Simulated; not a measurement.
CuSnF6:
```yaml
crystal:
  lattice:
    - [2.63827, 1.52321, 4.59794]
    - [-2.63827, 1.52321, 4.59794]
    - [0.00000, -3.04642, 4.59794]
  atoms:
    - { symbol: F, position: [0.85669, 0.64207, 0.24980] }
    - { symbol: F, position: [0.14331, 0.35793, 0.75020] }
    - { symbol: F, position: [0.24980, 0.85669, 0.64207] }
    - { symbol: F, position: [0.75020, 0.14331, 0.35793] }
    - { symbol: Sn, position: [0.50000, 0.50000, 0.50000] }
    - { symbol: Cu, position: [0.00000, 0.00000, 0.00000] }
    - { symbol: F, position: [0.35793, 0.75020, 0.14331] }
    - { symbol: F, position: [0.64207, 0.24980, 0.85669] }
```

Relaxed with PBEsol. Special points in fractions of this cell's reciprocal vectors: Γ (0.000, 0.000, 0.000); T (0.500, 0.500, 0.500); H2 (0.760, 0.240, 0.500); H0 (0.500, -0.240, 0.240); L (0.500, 0.000, 0.000); S0 (0.370, -0.370, 0.000); S2 (0.630, 0.000, 0.370); F (0.500, 0.000, 0.500).

List the band energies nearest the Fermi level at these points for PBEsol in a plane-wave PAW code.

In eV from the Fermi level; about four levels below and three above (degenerate sets whole), none deeper than 8.9 eV; … stands for higher levels left out; points with the same levels are listed once.

```json
[
 {"k": "Γ", "below": "-2.40 -2.40 -1.04 -1.03 -1.03", "above": "0.13 0.13 2.38"},
 {"k": "T", "below": "-1.01 -1.00 -1.00 -0.16 -0.16", "above": "3.94 6.45 …"},
 {"k": "H2", "below": "-0.99 -0.91 -0.28 -0.05", "above": "4.49 7.58 8.42"},
 {"k": "L", "below": "-1.04 -0.96 -0.17 -0.08", "above": "3.94 6.62 9.14"},
 {"k": "S0", "below": "-1.08 -1.03 -0.90 -0.31", "above": "0.01 4.42 7.41"},
 {"k": "F", "below": "-1.13 -1.04 -0.86 -0.37", "above": "0.13 4.48 8.07"}
]
```

Space group R-3. The workflow started from an entry of the Crystallography Open Database (COD), which files this formula under 2 space groups. Whether it is the stable phase at ambient conditions was not checked. The measured cell of that entry is triclinic, while the cell relaxed here with PBEsol is rhombohedral and lacks the Jahn–Teller distortion expected of Cu²⁺; its stability against distortions is not shown here. No spin polarisation was allowed. No Hubbard U is applied. Cu²⁺ (d⁹) has an unpaired electron, so the partly filled bands at the Fermi level belong to this non-magnetic, undistorted state and don't show that the real compound is a metal. Scalar-relativistic: spin–orbit coupling is off unless named, which matters more the heavier the elements.

Potentials: the later of the program's two PAW sets.
